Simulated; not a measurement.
AlN:
```cif
data_Al2N2
_chemical_formula_sum 'Al2 N2'
_space_group_name_H-M_alt 'P 1'
_space_group_IT_number 1
_cell_length_a 3.10664
_cell_length_b 3.10664
_cell_length_c 4.97863
_cell_angle_alpha 90.000
_cell_angle_beta 90.000
_cell_angle_gamma 120.000
loop_
_space_group_symop_operation_xyz
  'x, y, z'
loop_
_atom_site_label
_atom_site_type_symbol
_atom_site_fract_x
_atom_site_fract_y
_atom_site_fract_z
_atom_site_occupancy
Al1 Al 0.66667 0.33333 0.00341 1
Al2 Al 0.33333 0.66667 0.50341 1
N1 N 0.66667 0.33333 0.62179 1
N2 N 0.33333 0.66667 0.12179 1
```

Relaxed with r²SCAN.

### Question
Tabulate the valence density and the electron localisation function along the shortest Al–N contact (1.89 Å), r²SCAN (plane waves, PAW).

### Answer


```csv
distance from Al (Å),density (e/Å³),ELF
0.19,0.06,0.02
0.28,0.06,0.01
0.38,0.08,0.01
0.47,0.12,0.03
0.57,0.18,0.19
0.66,0.28,0.53
0.76,0.40,0.76
0.85,0.53,0.84
0.94,0.69,0.87
1.04,0.89,0.88
1.13,1.16,0.88
1.23,1.53,0.87
1.32,2.03,0.84
1.42,2.63,0.76
1.51,3.19,0.61
1.60,3.54,0.37
1.70,3.61,0.14
```

The density is the valence pseudo-density with augmentation charge, so density and ELF within about 1 Å of a nucleus are not all-electron values.

Space group P6_3mc (wurtzite). The cell was relaxed with r²SCAN under the symmetry of its start.

Potentials: the later of the program's two PAW sets. The files were generated under PBE; for other functionals the program regenerates the frozen cores, and for LDA and PBEsol the local potential too.
